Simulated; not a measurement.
The start is a generated cell, Pb placed in the AFLOW prototype A_hR2_166_c (as in C). The cell and all atomic positions are relaxed at zero pressure with r2SCAN (plane waves to 500 eV, PAW, scalar-relativistic). The first steps use a coarse 10×10×10 k-mesh.

The start:
```
Pb
1.0
    1.93023     1.11442     5.26254
   -1.93023     1.11442     5.26254
    0.00000    -2.22884     5.26254
Pb
2
Direct
  0.16667   0.16667   0.16667
  0.83333   0.83333   0.83333
```

- Initial pressure = +77.0 GPa (positive: the cell is compressed)
- Outcome = The space group goes from R-3m (No. 166) to Fd-3m (No. 227); the end is diamond type, with 2 atoms in the primitive cell
- Energy released = 5.12 eV/atom
- Volume change = +23.7 %, from 33.96 to 42.01 Å³/atom
- Shortest distances (start → end) = The closest pairs of elements (up to four, under 3.6 Å), start → end: Pb–Pb 2.23 → 3.01 Å
- Band gap at the end = zero (metallic)
- Optimiser moves = 15

Relaxed structure:

Space group Fd-3m, origin choice 1 (No. 227); a = 6.952 Å, b = 6.952 Å, c = 6.952 Å, α = 90.00°, β = 90.00°, γ = 90.00°

```csv
atom,site,symmetry,x,y,z
Pb,8b,-43m,0.5000,0.5000,0.5000
```
(The calculation used a cell of 2 atoms; values per cell refer to that cell.)

Final values are on a 12×12×12 k-mesh of the relaxed cell. No spin polarisation in the result.

The run could not lose the symmetry of its start, so the end can be a saddle point.

The relaxed structure here is a generated cell of Pb: the first start was made by placing the elements on the sites of a structure type, and the end was not matched to a known phase here, so it may be hypothetical. Known forms of Pb include space group No. 225.
